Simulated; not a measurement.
This cell of hypothetical Ge (space group Pm-3n) is off equilibrium:

```
Ge
1.0
   10.64522     0.00000     0.00000
    5.32261     5.32261     0.00000
    0.00000     0.00000     5.32261
Ge
16
Direct
  0.12500   0.00000   0.49379
  0.62500   0.00000   0.50621
  0.37500   0.00000   0.50621
  0.87500   0.00000   0.49379
  0.72933   0.54133   0.25000
  0.27067   0.45867   0.25000
  0.77067   0.45867   0.75000
  0.22933   0.54133   0.75000
  0.12500   0.25000   0.00000
  0.62500   0.25000   0.00000
  0.87500   0.75000   0.00000
  0.37500   0.75000   0.00000
  0.00000   0.00000   0.00656
  0.50000   0.00000   0.99344
  0.00000   0.50000   0.50000
  0.50000   0.50000   0.50000
```

Computed with PBEsol (plane waves to 420 eV, PAW, scalar-relativistic). k mesh 9×9×9 (Γ-centred), Fermi-Dirac smearing 0.05 eV. Compression counts positive. With partly filled bands, energies and forces of such displacements shift with the k mesh and the smearing. Ge was placed on the given prototype; in this space group it isn't among the measured cells at hand, so it is a hypothetical phase, unless it forms under other conditions; the measured ambient cells at hand have space group No. 227. Ge was relaxed with its symmetry unable to fall.

**Question.** What forces act on the atoms (eV/Å, Cartesian)?

**Answer.** 
```csv
atom,Fx,Fy,Fz
Ge1,0.022,0.000,-0.054
Ge2,0.022,0.000,0.054
Ge3,-0.022,0.000,0.054
Ge4,-0.022,0.000,-0.054
Ge5,0.000,0.170,0.002
Ge6,0.000,-0.170,0.002
Ge7,0.000,-0.170,-0.002
Ge8,0.000,0.170,-0.002
Ge9,0.000,0.006,0.000
Ge10,0.000,0.006,0.000
Ge11,0.000,-0.006,0.000
Ge12,0.000,-0.006,0.000
Ge13,0.000,0.000,0.093
Ge14,0.000,0.000,-0.093
Ge15,0.000,0.000,0.000
Ge16,0.000,0.000,0.000
```

(A displaced cell: forces are minus the slopes of the energy, force constants its curvatures, and phonons follow from these.)
